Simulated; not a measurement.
How far is this Sn2PbO2 from the hull?

Theory: DFT PBE, scalar-relativistic, plane waves, PAW. All cells share a 420 eV cutoff and Γ-centred k meshes spaced at most about 0.3 Å⁻¹ (about 0.25 or finer for metals, 2π included). No spin polarisation.

Energies over the elements count from the elements' standard structures at the same level (O₂ as a molecule), with no fitted energy shifts. The references include grey tin.

Temperature and zero-point effects are left out. Weakly bound directions are ill-defined at this level, which has no dispersion term (Sn2PbO2 P3m1, SnO P4/nmm). These runs have no spin–orbit coupling, which can matter for Pb.

The competitors are the elements and 15 reference phases of this chemical system (from databases or known types, among them Pb2O, Pb2O3, Pb3O4, PbO, PbO2, Sn2O, Sn3O, Sn3O4), relaxed at the same level; other known phases may be missing.

The candidate was reached from: random cell.

```xyz
5
Lattice="3.7462 0.0000 0.0000 -1.8731 3.2443 0.0000 0.0000 0.0000 9.4564" Properties=species:S:1:pos:R:3 pbc="T T T"
Sn    0.0000    0.0000    6.0931
Sn    1.8731    1.0814    3.1495
Pb    0.0000    0.0000    9.1968
O     0.0000    0.0000    3.8909
O     1.8731    1.0814    5.4488
```

The lowest competing mixture at this composition:

```tsv
phase	space group	source	share of atoms	ΔE_f (eV/atom)
Pb	-	element	0.2000	-0.0066
SnO	P4/nmm (No. 129)	COD	0.8000	-1.261
```

The lowest database cell of Pb (-0.0066) lies slightly below the reference, hence the non-zero entry.

Question: What are the hull's energy here, the candidate's formation energy and its margin?

Answer: The hull lies at -1.010 eV/atom, the weighted sum of the last column. The candidate has -0.798 eV/atom, which is 0.21 eV/atom above it. The candidate matches no cell in the subsets of the Crystallography Open Database and the Materials Project at hand. The margin is far too high for a likely synthesis.
